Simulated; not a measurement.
hypothetical Ir (simple cubic)

```yaml
crystal:
  lattice:
    - [2.54053, 0.00000, 0.00000]
    - [0.00000, 2.54053, 0.00000]
    - [0.00000, 0.00000, 2.54053]
  atoms:
    - { symbol: Ir, position: [0.00000, 0.00000, 0.00000] }
```

The slice is a {100} plane (indices of the conventional cell) through the point (0.000, 0.000, 0.000) (fractional), spanned by u = [100] and v = [010] in vectors of this cell: u (2.54 Å) and v (2.54 Å, at 90° to u). It covers one period; positions are fractions (u, v).

Level of theory: PBEsol (plane waves to 420 eV, PAW, scalar-relativistic). k mesh 18×18×18. Near the nuclei the fields are pseudised (PAW); where an atom keeps semicore shells as valence, they peak there. Ir is run without spin polarisation. Ir was placed on the given prototype; in this space group it isn't among the measured cells at hand, so it is a hypothetical phase, unless it forms under other conditions; the measured ambient cells at hand have space group No. 225. Ir was relaxed with its symmetry unable to fall. Spin-orbit coupling is left out, though Ir is heavy.

Three fields on this plane, each scaled to ten steps between its own extremes (0 low, 9 high; the total valence density on a logarithmic scale, the potential cut 8 eV below its top; x marks points blanked near nuclei; v = 0 in the bottom row):

Map A
```
|xxxxxxxxxxx7799977xxxxxxxxxx|
|xxxxxxxxxxx7799977xxxxxxxxxx|
|xxxxxxxxxxx7799977xxxxxxxxxx|
|xxxxxxxxxxx6789876xxxxxxxxxx|
|xxxxxxxxxx767898767xxxxxxxxx|
|xxxxxxxxxx667888766xxxxxxxxx|
|xxxxxxxxx75567776557xxxxxxxx|
|xxxxxxxx7555566655557xxxxxxx|
|xxxxxxx755455555554557xxxxxx|
|xxxxx7655444433344445567xxxx|
|x777666555432222234555666777|
|7777777655421111124556777777|
|9999888765321000123567888999|
|9999998765321000123567899999|
|9999888765321000123567888999|
|7777777655421111124556777777|
|x777666555432222234555666777|
|xxxxx7655444433344445567xxxx|
|xxxxxxx755455555554557xxxxxx|
|xxxxxxxx7555566655557xxxxxxx|
|xxxxxxxxx75567776557xxxxxxxx|
|xxxxxxxxxx667888766xxxxxxxxx|
|xxxxxxxxxx767898767xxxxxxxxx|
|xxxxxxxxxxx6789876xxxxxxxxxx|
|xxxxxxxxxxx7799977xxxxxxxxxx|
|xxxxxxxxxxx7799977xxxxxxxxxx|
|xxxxxxxxxxx7799977xxxxxxxxxx|
|xxxxxxxxxxxx79997xxxxxxxxxxx|
```

Map B
```
|xxxxxxxxxxx0000000xxxxxxxxxx|
|xxxxxxxxxxx0000000xxxxxxxxxx|
|xxxxxxxxxxx0001000xxxxxxxxxx|
|xxxxxxxxxxx0012100xxxxxxxxxx|
|xxxxxxxxxx001232100xxxxxxxxx|
|xxxxxxxxxx002444200xxxxxxxxx|
|xxxxxxxxx00245554200xxxxxxxx|
|xxxxxxxx0014566654100xxxxxxx|
|xxxxxxx001356777653100xxxxxx|
|xxxxx0001356788876531000xxxx|
|x000000245678898876542000000|
|0000012456789999987654210000|
|0000124567889999988765421000|
|0001234567899999998765432100|
|0000124567889999988765421000|
|0000012456789999987654210000|
|x000000245678898876542000000|
|xxxxx0001356788876531000xxxx|
|xxxxxxx001356777653100xxxxxx|
|xxxxxxxx0014566654100xxxxxxx|
|xxxxxxxxx00245554200xxxxxxxx|
|xxxxxxxxxx002444200xxxxxxxxx|
|xxxxxxxxxx001232100xxxxxxxxx|
|xxxxxxxxxxx0012100xxxxxxxxxx|
|xxxxxxxxxxx0001000xxxxxxxxxx|
|xxxxxxxxxxx0000000xxxxxxxxxx|
|xxxxxxxxxxx0000000xxxxxxxxxx|
|xxxxxxxxxxxx00000xxxxxxxxxxx|
```

Map C
```
|xxxxxxxxxxx9877789xxxxxxxxxx|
|xxxxxxxxxxx9877789xxxxxxxxxx|
|xxxxxxxxxxx9766679xxxxxxxxxx|
|xxxxxxxxxxx8766678xxxxxxxxxx|
|xxxxxxxxxx976555679xxxxxxxxx|
|xxxxxxxxxx865545568xxxxxxxxx|
|xxxxxxxxx86544444568xxxxxxxx|
|xxxxxxxx8754333334578xxxxxxx|
|xxxxxxx875432222234578xxxxxx|
|xxxxx9865432211122345689xxxx|
|x999876543221101122345678999|
|8887765432210000012234567788|
|7776655432110000011234556677|
|7776654432100000001234456677|
|7776655432110000011234556677|
|8887765432210000012234567788|
|x999876543221101122345678999|
|xxxxx9865432211122345689xxxx|
|xxxxxxx875432222234578xxxxxx|
|xxxxxxxx8754333334578xxxxxxx|
|xxxxxxxxx86544444568xxxxxxxx|
|xxxxxxxxxx865545568xxxxxxxxx|
|xxxxxxxxxx976555679xxxxxxxxx|
|xxxxxxxxxxx8766678xxxxxxxxxx|
|xxxxxxxxxxx9766679xxxxxxxxxx|
|xxxxxxxxxxx9877789xxxxxxxxxx|
|xxxxxxxxxxx9877789xxxxxxxxxx|
|xxxxxxxxxxxx87778xxxxxxxxxxx|
```

Question: Assign the maps to these fields: electron localisation function (ELF); valence electron density; electrostatic potential energy of an electron, from the cell's mean.

Answer: A is the electron localisation function (ELF); B is the electrostatic potential energy of an electron, from the cell's mean; C is the valence electron density.
